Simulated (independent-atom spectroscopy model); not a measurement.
# Angle-resolved photoemission from 3.1 nm Ir on SiO₂

Simulated: angle-resolved photoelectron peak ratio of a uniform film on a substrate, with effective attenuation lengths from TPP-2M inelastic mean free paths (nominal band gaps) corrected for elastic scattering by the single-scattering albedo, Dirac-Hartree-Slater cross sections, magic-angle geometry in the dipole approximation. Angles are from the surface normal. Film Ir (21.47 g/cm³) on SiO₂ (2.2 g/cm³), photon energy 1486.7 eV, peaks Ir 4d5/2 (film) and O 1s (substrate).

Attenuation lengths: 1.03 nm for the film peak in the film, 0.872 nm for the substrate peak in the film and 2.59 nm in the substrate.

The ratio is R = R∞·[1 − exp(−d/(L_f cos θ))]/exp(−d/(L_s cos θ)), with L_f and L_s the first two lengths and R∞ = 2.260 the ratio of the bulk signals, which holds the third.

```csv
emission angle (°),film/substrate ratio
0,75.2
10,79.7
20,95.4
30,133
40,230
```
